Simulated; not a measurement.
Data:

GaN (rock salt, Fm-3m), a = 4.2682 Å, b = 4.2682 Å, c = 4.2682 Å, α = 90.00°, β = 90.00°, γ = 90.00°; the cell used has 2 atoms.

This is the PBE-relaxed structure.

### Question
All from PBE in a plane-wave PAW code, unless another level is named. Predict the Poisson's ratio.

### Answer
0.23.

### Question
What about the zero-point energy?

### Answer
55.6 meV/atom.

This is a known high-pressure phase of the composition, computed here at zero pressure and temperature. The PBE relaxation kept the symmetry of its start; phonons on a q-mesh show no instability.

Potentials: the later of the program's two PAW sets.
